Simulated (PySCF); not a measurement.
C2H5Cd (SMILES C[CH2][Cd], multiplicity 2): properties at several levels of theory

```csv
quantity,value,level,conditions
dipole moment,0.70 D,"PBE/def2-TZVPD, PySCF",[1]
dipole moment,1.00 D,"ωB97X/def2-TZVPD, PySCF",[2]
dipole moment,0.78 D,"ωB97X/def2-TZVPD, PySCF",[1]
mean static polarisability,81.1 bohr³,"PBE/def2-TZVPD, PySCF",[1]
mean static polarisability,87.2 bohr³,"ωB97X/def2-TZVPD, PySCF",[2]
mean static polarisability,84.9 bohr³,"ωB97X/def2-TZVPD, PySCF",[1]
```

[1] gas phase, geometry PBE0-D3(BJ)/def2-TZVP. [2] gas phase, geometry B3LYP-D3(BJ)/def2-TZVP.

Read each number with its level of theory.
